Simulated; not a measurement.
The relaxed structure here is a generated cell of HgSe: the first start was made by a random draw of sites in a space group, and the end was not matched to a known phase here, so it may be hypothetical. Known forms of HgSe include space group No. 216.

The end point of a relaxation of HgSe. The numbers are results of PBEsol (plane waves to 420 eV, PAW, scalar-relativistic), not measurements.

```xyz
2
Lattice="2.7098 1.5645 1.7902 -2.7098 1.5645 1.7902 0.0000 -3.1290 1.7902" Properties=species:S:1:pos:R:3 pbc="T T T"
Hg     0.0000     0.0000     0.0000
Se     0.0000     0.0000     2.6853
```

Task: Determine the symmetry and give the standard cell with its independent sites.

Result: Space group R-3m, hexagonal axes (No. 166); a = 5.4196 Å, b = 5.4196 Å, c = 5.3707 Å, α = 90.00°, β = 90.00°, γ = 120.00°

```
atom  site  symmetry       x       y       z
----  ----  --------  ------  ------  ------
Hg      3a       -3m  0.0000  0.0000  0.0000
Se      3b       -3m  0.0000  0.0000  0.5000
```

Task: Give the shortest distances between elements (the closest pairs, up to four, under 3.6 Å).

Result: Hg–Se 2.69 Å.

```json
{
  "volume_per_atom": "22.77 Å³",
  "band_gap": "zero (metallic)",
  "Density of states at the Fermi level": "about 1.00 states/eV/atom (0.05 eV Fermi–Dirac broadening, 13×13×13 k-mesh)"
}
```

No spin polarisation in the result.

The run could not lose the symmetry of its start: the end is stationary, and may be a saddle point rather than a minimum.
